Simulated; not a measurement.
Quadrupolar parameters in ZnSbF₅

The cell is a Materials Project structure (computed, not necessarily an observed phase), atoms as given.

```xyz
14
Lattice="4.6043 -3.2604 0.0000 4.6043 3.2604 0.0000 -4.4427 0.0000 7.8036" Properties=species:S:1:pos:R:3 pbc="T T T"
Zn    3.4431   -0.0053    2.0036
Zn    1.2218    0.0053    5.9054
Sb    4.5226   -3.1360    0.0863
Sb    2.3012    3.1360    3.9880
F     1.0162   -2.3256    6.3129
F     3.2376    2.3256    2.4111
F    -0.3842   -0.3990    4.9246
F     3.0623   -0.2852    6.4875
F     0.8103    1.4969    7.1326
F     1.9045    1.0554    4.2414
F     4.1259   -1.0554    0.3396
F     3.0316   -1.4969    3.2308
F     1.8372    0.3990    1.0229
F     5.2836    0.2852    2.5857
```

Atom numbers follow the list; atoms alike are taken as one site, whose name carries the number of the first.

Method: Kohn–Sham DFT, r2SCAN, plane waves and PAW, scalar-relativistic, 500 eV cutoff, Γ-centred 5×5×3 k-points, Fermi–Dirac smearing 0.02 eV.

V_zz is the principal component of the electric field gradient with the largest magnitude, η = (V_xx − V_yy)/V_zz and C_Q = eQV_zz/h. Directions are in the Cartesian axes of the cell vectors above, for the atom listed; none is given where the gradient is under 0.02 or η is above 0.95.

| site | first atom | first shell | V_zz (10²¹ V/m²) | η | direction of V_zz (x, y, z) |
| --- | --- | --- | --- | --- | --- |
| Zn | 1 | 5 F at 1.92–2.38 Å | -6.19 | 0.42 | 0.88 -0.10 0.47 |
| Sb | 3 | 5 F at 2.01–2.18 Å | -20.4 | 0.24 | -0.49 -0.43 0.76 |
| F5 | 5 | 1 Sb at 2.01 Å, 1 Zn at 2.38 Å, angle 125°; also 1 Sb at 2.86 Å | 13.01 | 0.29 | -0.44 -0.53 0.72 |
| F7 | 7 | 1 Zn at 1.92 Å, 1 Sb at 2.15 Å, angle 160° | 13.77 | 0.07 | 0.86 0.04 0.50 |
| F8 | 8 | 1 Zn at 1.95 Å, 1 Sb at 2.18 Å, angle 150° | 12.71 | 0.19 | 0.89 0.07 0.45 |
| F9 | 9 | 1 Zn at 1.97 Å, 1 Sb at 2.16 Å, angle 161° | 12.62 | 0.11 | -0.24 0.85 0.47 |
| F10 | 10 | 1 Zn at 2.08 Å, 1 Sb at 2.13 Å, angle 130°; also 1 Zn at 2.92 Å | 9.03 | 0.48 | 0.25 0.86 -0.44 |

At F7 and F9 V_zz points along the line of its two bonds (within 3°) in each case. At F8 and F10 V_zz runs parallel to the line that joins its two neighbours (within 6°) in each case. At Sb V_zz points along its shortest bond, to F (within 3°).

The largest force is 0.6 eV/Å, so the atoms aren't at the calculated equilibrium and relaxing them would move these values. Without spin–orbit coupling (the program notes it for Sb) the gradients can shift by some per cent, and by up to a factor of two, as the program warns. With these PAW files V_zz is typically within 2 to 3 % of all-electron values, but misses above 10 % occur on Sb, Zn.

Hardware: 1 thread of Arm Neoverse V2 (aarch64; 8 cores open to the job, memory cap 2.5 GiB, no GPU), a shared host with a load of 0.5 a core. Wall time 1.9 min, CPU time 1.9 min, peak memory 1.2 GiB.
